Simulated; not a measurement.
Input:

K₂LiRhF₆:
```cif
data_F24K8Li4Rh4
_chemical_formula_sum 'K8 Li4 Rh4 F24'
_space_group_name_H-M_alt 'Fm-3m'
_space_group_IT_number 225
_space_group_name_Hall '-F 4 2 3'
_cell_length_a 8.02446
_cell_length_b 8.02446
_cell_length_c 8.02446
_cell_angle_alpha 90.000
_cell_angle_beta 90.000
_cell_angle_gamma 90.000
loop_
_atom_site_label
_atom_site_type_symbol
_atom_site_symmetry_multiplicity
_atom_site_Wyckoff_symbol
_atom_site_fract_x
_atom_site_fract_y
_atom_site_fract_z
_atom_site_occupancy
K1 K 8 c 0.25000 0.25000 0.25000 1
Li1 Li 4 b 0.50000 0.50000 0.50000 1
Rh1 Rh 4 a 0.00000 0.00000 0.00000 1
F1 F 24 e 0.00000 0.00000 0.24647 1
```
(The calculation used a cell of 10 atoms; values per cell refer to that cell.)

This is the PBEsol-relaxed structure.

Problem. All from PBEsol in a plane-wave PAW code, unless another level is named. Estimate the Born charges (a third of the trace).

Solution. K +1.21, Li +1.44, Rh +2.22, F -1.01 e.

Problem. Give the static dielectric constant ε0 (ions relaxed, cell fixed).

Solution. 8.60.

The first step of the workflow began from a Materials Project structure, measured or hypothetical; the Crystallography Open Database copy checked does not list it. Its standing as an ambient phase is unchecked. The PBEsol relaxation kept the symmetry of its start; of distortions, only those at the zone centre were tested. The run is not spin-polarised. Scalar-relativistic: spin–orbit coupling is off unless named, which matters more the heavier the elements.

Potentials: the later of the program's two PAW sets.
